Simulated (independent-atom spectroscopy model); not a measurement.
## KYH₄C₄O₉: photoelectron survey

Material: KYH₄C₄O₉, density 2.109 g/cm³ (from a DFT-relaxed cell). Simulated survey. Each area is atoms × Dirac-Hartree-Slater cross section × dipole angular factor (unpolarised light) × TPP-2M mean free path, with flat transmission and tabulated elemental binding energies, so there are no chemical shifts. The TPP-2M gap parameter is set to 0, which shortens the paths if the solid is an insulator. Listed are full shells bound by more than 14 eV, with kinetic energy above 150 eV and area above 1 % of the strongest (a doublet is listed only if both partners pass the cuts on binding and kinetic energy, and then whole if its stronger partner passes 1 %); Auger lines and the 2s levels of N, O and F are left out, and shallow levels are bands in real solids.

Input settings:

```yaml
task: "xps"
elements: ["K", "Y", "H", "C", "O"]
counts: [1, 1, 4, 4, 9]
density: 2.109   # g/cm^3
photon_energy: 1486.7   # eV
source_analyser_angle: 60   # deg
valence_electrons: 78
tpp_gap_parameter: 0.0   # eV
```

Conditions: photon energy 1486.7 eV, 60° between source and analyser.

Peaks as binding energy (eV) (assignment, relative intensity): 18.3 (K 3p, 1.8), 23.1 (Y 4p3/2, 3.1), 24.4 (Y 4p1/2, 1.6), 34.8 (K 3s, 1.5), 43.8 (Y 4s, 1.7), 155.8 (Y 3d5/2, 16.5), 157.7 (Y 3d3/2, 11.4), 284.2 (C 1s, 18.1), 294.6 (K 2p3/2, 11.4), 297.3 (K 2p1/2, 5.8), 298.8 (Y 3p3/2, 21.0), 310.6 (Y 3p1/2, 10.7), 378.6 (K 2s, 9.9), 392.0 (Y 3s, 8.5), 532.0 (O 1s, 100.0).

Q: How do the shares of the listed intensity compare with the atomic fractions?

A: O: 44.8 % of the intensity, 47.4 % of the atoms; Y: 33.4 % of the intensity, 5.3 % of the atoms; K: 13.7 % of the intensity, 5.3 % of the atoms; C: 8.1 % of the intensity, 21.1 % of the atoms. Subshell cross sections and mean free paths differ from peak to peak. No peak is listed for H (not excited, outside the range or under the cut).
